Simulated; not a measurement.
Input:

Input:
```yaml
crystal:
  lattice:
    - [1.7348052818, 1.0015902964, 2.8318668971]
    - [-1.7348052818, 1.0015902964, 2.8318668971]
    - [0.0, -2.0031805929, 2.8318668971]
  atoms:
    - { symbol: Y, position: [0.0, 0.0, 0.0] }
    - { symbol: N, position: [0.5, 0.5, 0.5] }
kpoints:
  mp_grid: { grid: [10, 10, 10] }
basis: { xc_grid: 2 }
hamiltonian:
  xc: pbe
  pseudopotentials: { kind: paw }
scf:
  occupations: { method: gaussian, width: 0.01 }
relax:
  f_tol: 0.01
  max_steps: 60
  cell: { stress_tol: 0.015 }
output: { eigenvalues: true }
```

Output (shortened):

```
Pseudopotential: Y, paw, valence charge 11
Pseudopotential: N, paw, valence charge 5
Functional definition: PBE
Crystal: 2 atoms, lattice volume = 29.523 Å³
Basis set: ecut = 420 eV, 561 PW (Γ), exchange–correlation on 48×48×48 points (8 copies of the dense FFT grid, shifted against one another)
Bands: 12, of which v1, the nominal top of the filled ones, is band 8 counted from 1 (7 counted from 0)
Symmetry: 12 space group operations
Space group: R-3m (ITA 166), of the structure as read, at distance tolerance 3.1e-5 Å
k-points: 116 of 1000
SCF iter   1: F=—  HF=-4236.080628 eV  |F-HF|=—  |Δ(HF+E_count)|=         —  Δρ=4.61e-4  dr2=3.45e-5  ethr=1.77e-3  ⟨swp⟩=6.0  Hψ=7430  notcnv=0
preconditioner: auto → none
SCF iter   2: F=—  HF=-4236.080438 eV  |F-HF|=—  |Δ(HF+E_count)|=   1.91e-4  Δρ=2.00e-4  dr2=3.39e-6  ethr=2.15e-7  ⟨swp⟩=3.0  Hψ=4028  notcnv=0
SCF iter   3: F=—  HF=-4236.080451 eV  |F-HF|=—  |Δ(HF+E_count)|=   1.36e-5  Δρ=1.09e-4  dr2=8.72e-7  ethr=2.12e-8  ⟨swp⟩=2.1  Hψ=2216  notcnv=0
iter 4 did not close the SCF: its close was put off for the readings that it lacked (scf_convergence_deferred on its scf_iter line)
SCF iter   4: F=-4236.080458 eV  HF=-4236.080458 eV  |F-HF|=1.12e-8  |Δ(HF+E_count)|=   6.86e-6  Δρ=9.28e-6  dr2=1.79e-8  ethr=5.45e-9  ⟨swp⟩=2.0  Hψ=2204  notcnv=0
iter 5 did not close the SCF: its close was put off for the readings that it lacked (scf_convergence_deferred on its scf_iter line)
SCF iter   5: F=-4236.080458 eV  HF=-4236.080458 eV  |F-HF|=1.15e-9  |Δ(HF+E_count)|=   5.87e-9  Δρ=3.25e-6  dr2=1.87e-9  ethr=1.12e-10  ⟨swp⟩=2.8  Hψ=2506  notcnv=0
SCF iter   6: F=-4236.080458 eV  HF=-4236.080458 eV  |F-HF|=6.37e-12  |Δ(HF+E_count)|=  5.20e-10  Δρ=2.97e-7  dr2=1.42e-11  ethr=1.17e-11  ⟨swp⟩=1.3  Hψ=4129  notcnv=0
SCF 1 converged in 6 iterations: F = -4236.080458 eV  dr2 = 1.42e-11
relax step   1: F+E_penalty+E_count = -4236.08045815 eV  Δ(F+E_penalty+E_count) = +0.000e0 eV  max|allowed force component| = 0.0 eV/Å  Δτ_max = 0.0000 Å  P = -0.015 GPa  Ω = 29.523 Å³  (6 SCF iters, dr2 threshold 1.00e-7 eV, accepted)
Crystal: 2 atoms, lattice volume = 29.517 Å³
iter 1 solved again at ethr=7.08e-9 eV; its pass at ethr=3.10e-3 eV (dr2=1.13e-6 eV) is discarded
SCF iter   1: F=—  HF=-4236.080461 eV  |F-HF|=—  |Δ(HF+E_count)|=         —  Δρ=6.33e-5  dr2=6.96e-7  ethr=7.08e-9  ⟨swp⟩=3.4  Hψ=10727  notcnv=0
preconditioner: auto → none
SCF iter   2: F=—  HF=-4236.080456 eV  |F-HF|=—  |Δ(HF+E_count)|=   4.15e-6  Δρ=3.00e-5  dr2=1.38e-7  ethr=4.35e-9  ⟨swp⟩=2.0  Hψ=1735  notcnv=0
iter 3 did not close the SCF: its close was put off for the readings that it lacked (scf_convergence_deferred on its scf_iter line)
SCF iter   3: F=-4236.080457 eV  HF=-4236.080457 eV  |F-HF|=1.01e-9  |Δ(HF+E_count)|=   9.99e-8  Δρ=4.16e-6  dr2=3.00e-9  ethr=8.62e-10  ⟨swp⟩=2.5  Hψ=2048  notcnv=0
iter 4 did not close the SCF: its close was put off for the readings that it lacked (scf_convergence_deferred on its scf_iter line)
SCF iter   4: F=-4236.080457 eV  HF=-4236.080457 eV  |F-HF|=1.64e-11  |Δ(HF+E_count)|=   1.72e-9  Δρ=3.97e-7  dr2=2.18e-11  ethr=1.87e-11  ⟨swp⟩=2.2  Hψ=1874  notcnv=0
iter 5 did not close the SCF: its close was put off for the readings that it lacked (scf_convergence_deferred on its scf_iter line)
SCF iter   5: F=-4236.080457 eV  HF=-4236.080457 eV  |F-HF|=9.09e-13  |Δ(HF+E_count)|=  2.09e-11  Δρ=5.48e-8  dr2=3.74e-13  ethr=1.00e-12  ⟨swp⟩=1.0  Hψ=1413  notcnv=0
SCF iter   6: F=-4236.080457 eV  HF=-4236.080457 eV  |F-HF|=1.82e-12  |Δ(HF+E_count)|=    0.00e0  Δρ=9.49e-9  dr2=9.61e-15  ethr=1.00e-12  ⟨swp⟩=1.0  Hψ=3248  notcnv=0
SCF 2 converged in 6 iterations: F = -4236.080457 eV  dr2 = 9.61e-15
relax step   2: F+E_penalty+E_count = -4236.08045652 eV  Δ(F+E_penalty+E_count) = +1.625e-6 eV  max|allowed force component| = 0.0 eV/Å  Δτ_max = 0.0000 Å  P = +0.017 GPa  Ω = 29.517 Å³  energy of the carried Pulay correction = +1.076e-5 eV  (6 SCF iters, dr2 …
Crystal: 2 atoms, lattice volume = 29.520 Å³
iter 1 solved again at ethr=3.44e-9 eV; its pass at ethr=3.10e-3 eV (dr2=5.50e-7 eV) is discarded
SCF iter   1: F=—  HF=-4236.080470 eV  |F-HF|=—  |Δ(HF+E_count)|=         —  Δρ=4.43e-5  dr2=3.17e-7  ethr=3.44e-9  ⟨swp⟩=3.4  Hψ=10535  notcnv=0
preconditioner: auto → none
SCF iter   2: F=—  HF=-4236.080465 eV  |F-HF|=—  |Δ(HF+E_count)|=   4.23e-6  Δρ=2.16e-5  dr2=7.05e-8  ethr=1.98e-9  ⟨swp⟩=1.1  Hψ=1441  notcnv=0
SCF iter   3: F=—  HF=-4236.080465 eV  |F-HF|=—  |Δ(HF+E_count)|=   5.27e-8  Δρ=2.45e-6  dr2=1.15e-9  ethr=4.41e-10  ⟨swp⟩=2.5  Hψ=2094  notcnv=0
SCF iter   4: F=—  HF=-4236.080465 eV  |F-HF|=—  |Δ(HF+E_count)|=  3.47e-10  Δρ=2.78e-7  dr2=1.09e-11  ethr=7.21e-12  ⟨swp⟩=2.0  Hψ=1768  notcnv=0
iter 5 did not close the SCF: its close was put off for the readings that it lacked (scf_convergence_deferred on its scf_iter line)
SCF iter   5: F=-4236.080465 eV  HF=-4236.080465 eV  |F-HF|=9.09e-13  |Δ(HF+E_count)|=  8.19e-12  Δρ=4.06e-8  dr2=1.79e-13  ethr=1.00e-12  ⟨swp⟩=1.0  Hψ=1392  notcnv=0
iter 6 did not close the SCF: its close was put off for the readings that it lacked (scf_convergence_deferred on its scf_iter line)
SCF iter   6: F=-4236.080465 eV  HF=-4236.080465 eV  |F-HF|=0.00e0  |Δ(HF+E_count)|=  9.09e-13  Δρ=6.03e-9  dr2=3.71e-15  ethr=1.00e-12  ⟨swp⟩=1.0  Hψ=1392  notcnv=0
iter 7 did not close the SCF: its close was put off for the readings that it lacked (scf_convergence_deferred on its scf_iter line)
SCF iter   7: F=-4236.080465 eV  HF=-4236.080465 eV  |F-HF|=0.00e0  |Δ(HF+E_count)|=  9.09e-13  Δρ=8.37e-10  dr2=9.26e-17  ethr=1.00e-12  ⟨swp⟩=1.0  Hψ=1392  notcnv=0
iter 8 did not close the SCF: its close was put off for the readings that it lacked (scf_convergence_deferred on its scf_iter line)
SCF iter   8: F=-4236.080465 eV  HF=-4236.080465 eV  |F-HF|=1.82e-12  |Δ(HF+E_count)|=  9.09e-13  Δρ=1.65e-10  dr2=4.84e-18  ethr=1.00e-12  ⟨swp⟩=1.0  Hψ=1392  notcnv=0
SCF iter   9: F=-4236.080465 eV  HF=-4236.080465 eV  |F-HF|=9.09e-13  |Δ(HF+E_count)|=  2.73e-12  Δρ=2.60e-11  dr2=1.24e-19  ethr=1.00e-12  ⟨swp⟩=1.1  Hψ=3264  notcnv=0
SCF 3 converged in 9 iterations: F = -4236.080465 eV  dr2 = 1.24e-19
relax step   3: F+E_penalty+E_count = -4236.08046546 eV  Δ(F+E_penalty+E_count) = -7.311e-6 eV  max|allowed force component| = 0.0 eV/Å  Δτ_max = 0.0000 Å  P = +0.000 GPa  Ω = 29.520 Å³  energy of the carried Pulay correction = +5.072e-6 eV  (9 SCF iters, accepted)
Crystal: 2 atoms, lattice volume = 29.520 Å³
iter 1 solved again at ethr=4.34e-8 eV; its pass at ethr=3.10e-3 eV (dr2=6.95e-6 eV) is discarded
SCF iter   1: F=—  HF=-4236.080471 eV  |F-HF|=—  |Δ(HF+E_count)|=         —  Δρ=6.39e-7  dr2=8.99e-11  ethr=4.34e-8  ⟨swp⟩=3.0  Hψ=11781  notcnv=0
preconditioner: auto → none
SCF iter   2: F=—  HF=-4236.080467 eV  |F-HF|=—  |Δ(HF+E_count)|=   4.82e-6  Δρ=4.35e-7  dr2=5.26e-11  ethr=1.00e-12  ⟨swp⟩=3.0  Hψ=2799  notcnv=0
SCF iter   3: F=—  HF=-4236.080467 eV  |F-HF|=—  |Δ(HF+E_count)|=  3.64e-12  Δρ=2.55e-7  dr2=1.60e-11  ethr=1.00e-12  ⟨swp⟩=1.0  Hψ=1392  notcnv=0
iter 4 did not close the SCF: its close was put off for the readings that it lacked (scf_convergence_deferred on its scf_iter line)
SCF iter   4: F=-4236.080467 eV  HF=-4236.080467 eV  |F-HF|=9.09e-13  |Δ(HF+E_count)|=  2.73e-12  Δρ=5.56e-8  dr2=4.32e-13  ethr=1.00e-12  ⟨swp⟩=1.0  Hψ=1392  notcnv=0
iter 5 did not close the SCF: its close was put off for the readings that it lacked (scf_convergence_deferred on its scf_iter line)
SCF iter   5: F=-4236.080467 eV  HF=-4236.080467 eV  |F-HF|=0.00e0  |Δ(HF+E_count)|=  1.82e-12  Δρ=8.40e-9  dr2=1.61e-14  ethr=1.00e-12  ⟨swp⟩=1.0  Hψ=1392  notcnv=0
iter 6 did not close the SCF: its close was put off for the readings that it lacked (scf_convergence_deferred on its scf_iter line)
SCF iter   6: F=-4236.080467 eV  HF=-4236.080467 eV  |F-HF|=9.09e-13  |Δ(HF+E_count)|=  1.82e-12  Δρ=4.55e-9  dr2=4.72e-15  ethr=1.00e-12  ⟨swp⟩=1.0  Hψ=1392  notcnv=0
iter 7 did not close the SCF: its close was put off for the readings that it lacked (scf_convergence_deferred on its scf_iter line)
SCF iter   7: F=-4236.080467 eV  HF=-4236.080467 eV  |F-HF|=1.82e-12  |Δ(HF+E_count)|=  1.82e-12  Δρ=1.85e-9  dr2=9.29e-16  ethr=1.00e-12  ⟨swp⟩=1.0  Hψ=1392  notcnv=0
SCF iter   8: F=-4236.080467 eV  HF=-4236.080467 eV  |F-HF|=9.09e-13  |Δ(HF+E_count)|=  3.64e-12  Δρ=1.13e-9  dr2=3.22e-16  ethr=1.00e-12  ⟨swp⟩=1.1  Hψ=3261  notcnv=0
SCF 4 converged in 8 iterations: F = -4236.080467 eV  dr2 = 3.22e-16
relax step   4: F+E_penalty+E_count = -4236.08046659 eV  Δ(F+E_penalty+E_count) = -1.129e-6 eV  max|allowed force component| = 0.0 eV/Å  Δτ_max = 0.0000 Å  P =  0.000 GPa  Ω = 29.520 Å³  stress off target by 8.67e-4 GPa  SCF on the basis re-selected at this …
basis re-selected at this cell: Δ(F+E_penalty+E_count) = -1.129e-6 eV, ΔP =  0.000 GPa vs the last step
the relaxation is at rest under the 12 symmetry operations that the run kept from its start: a minimum is not shown …
SCF converged after 8 iterations
Stability not checked: this state was not tested for a lower state beside it, because too few of the mixer's solves of this state at the end of the SCF gave a …
Free energy (F): -4236.080467 eV
Harris-Foulkes:  -4236.080467 eV  (|F-HF|=9.09e-13)
Internal energy: -4236.080467 eV  (E = F + TS)
E sigma→0 (E₀):  -4236.080467 eV
Fermi energy:    11.930405 eV
--- Per-component energies (eV) ---
  E_band       = -52.528007
  E_kinetic    = 436.832665
  E_local      = -609.312546  (includes V_loc(G=0)·N_el)
  E_nonlocal   = 94.703256
  E_hartree    = 187.604669
  E_xc         = -235.541086
  E_vxc        = -278.261486  (∫ρ·V_xc dr)
  E_paw        = -2952.085179  (= ΣΔE_a)
  E_vpaw       = -71.699330  (= ΣTr[D̂ρ^β])
  E_aug_tail   = 0.000096  (compensation charges beyond the density's cutoff)
  E_ewald      = -1158.282342
  E_smearing   =  0.000000  (= −TS)
  E_closure    = 0.000000  (closes the sum)
  Σ components = -4236.080467   (vs F -4236.080467, Δ=0.00e0)
  [band-id]    e_kinetic+e_local+e_nonlocal+2·e_hartree+e_vxc+e_vpaw+e_augmentation_tail = -52.528007   (vs E_band -52.528007, Δ=2.76e-7)
--- Forces (eV/Å), atoms counted from 1 ---
  atom   1  Y      0.00000000     0.00000000     0.00000000
  atom   2  N      0.00000000     0.00000000     0.00000000
  max |Σ_I F_I| component: 0.0 eV/Å
--- Stress (GPa, compression-positive) ---
       -0.000507       0.000000       0.000000
        0.000000      -0.000507       0.000000
        0.000000       0.000000       0.000867
  P = ⅓ Tr σ =  0.0000 GPa ( 0.000 kbar)
--- Band table (eV; the first three rows and the last of 116) ---
  k-point 0: bands = ["-29.0166", "-8.6787", "-8.6787", "-8.6787", "-1.0377", "11.8254", "11.8254", "11.8255", "14.9544", "14.9544", "14.9544", "15.9006"]
  k-point 1: bands = ["-29.0058", "-8.7972", "-8.6865", "-8.6865", "-0.8708", "11.2044", "11.4905", "11.4905", "15.0287", "15.1967", "15.1967", "16.4793"]
  k-point 2: bands = ["-28.9774", "-9.0897", "-8.7070", "-8.7070", "-0.4442", "10.0119", "10.8115", "10.8116", "15.2468", "15.8403", "15.8403", "17.6874"]
  k-point 115: bands = ["-28.9021", "-9.7632", "-8.7597", "-8.7597", "0.6617", "7.7908", "9.6056", "9.6056", "17.4697", "18.1399", "18.1399", "18.4861"]
--- Relaxed structure (3 steps of the walk, 2 accepted, 1 SCFs on fresh bases) ---
  F+E_penalty+E_count = -4236.08046659 eV   max|allowed force component| = 0.0 eV/Å   (the final SCF, on the basis selected at the relaxed cell)
  cell:  # Å, volume = 29.5205 Å³
    - [1.734536855208898, 1.0014353202575137, 2.8324711786225674]
    - [-1.734536855208898, 1.0014353202575137, 2.8324711786225674]
    - [0.0, -2.0028706405650385, 2.8324711786048855]
  atoms:
    - { symbol: Y, position: [0.0, 0.0, 0.0] }
    - { symbol: N, position: [0.5000000000000001, 0.5000000000000001, 0.5] }
```

Cost: about 7 core-seconds (a rough figure) on shared cores.

Space group Fm-3m (rock salt). The PBE relaxation kept the symmetry of its start. No spin polarisation was allowed. Spin–orbit coupling is left out wherever it is not named.

Potentials: the later of the program's two PAW sets.

The program is a plane-wave DFT code.
